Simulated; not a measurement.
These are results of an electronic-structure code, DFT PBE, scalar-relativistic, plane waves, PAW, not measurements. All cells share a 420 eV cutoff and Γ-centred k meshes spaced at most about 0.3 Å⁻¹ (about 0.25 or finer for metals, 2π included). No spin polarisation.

Temperature and zero-point effects are left out.

Compare these two cells of AlNi4Ge, each relaxed at this level.

A.

```xyz
6
Lattice="4.5219 0.0000 0.0000 0.0000 4.5219 0.0000 0.0000 0.0000 5.5846" Properties=species:S:1:pos:R:3 pbc="T T T"
Al    2.2610    2.2610    2.7923
Ni    0.0000    3.3436    3.6204
Ni    0.0000    1.1783    3.6204
Ni    3.3436    0.0000    1.9642
Ni    1.1783    0.0000    1.9642
Ge    0.0000    0.0000    0.0000
```

B.

```xyz
6
Lattice="-1.9637 2.4425 4.4136 1.9637 -2.4425 4.4136 1.9637 2.4425 -4.4136" Properties=species:S:1:pos:R:3 pbc="T T T"
Al    1.9637    0.0000    1.4370
Ni    0.0000    2.4425    1.6403
Ni    1.9637    0.0000    3.6922
Ni    1.9637    1.2375   -0.5448
Ni    0.0000    1.2050    3.8688
Ge    0.0000    0.0000    7.5609
```

Question: Which would you expect to be lower, and how large is the difference?

Answer: B is lower, by 284 meV/atom. A has space group P-4m2 (No. 115), 19.0 Å³/atom and no gap on its mesh; B has space group Imm2 (No. 44), 14.1 Å³/atom and no gap. Counting Al or Ni atoms around Ge (for each partner element, those within 1.25 times its shortest distance or 1.15 times the sum of covalent radii, where it is the nearest in units of that sum or under 1.3; a plus sign parts groups by distance over the sum of covalent radii), A has Ge 4 and B has Ge 8+4. The denser one is the lower, and pressure would at first widen the difference. Even the lower one lies +0.07 eV/atom against the reference forms of the elements (uncorrected), so neither is stable at this level. In A, Al is surrounded by 8 Ni at 2.64 Å; Ni is surrounded by 1 Ni at 2.17 Å, 1 Ge at 2.29 Å, 3 Ni at 2.35–2.36 Å and 2 Al at 2.64 Å; Ge has 4 Ni at 2.29 Å. Both come from invented guesses.

Cells relaxed within their symmetry can be saddle points.
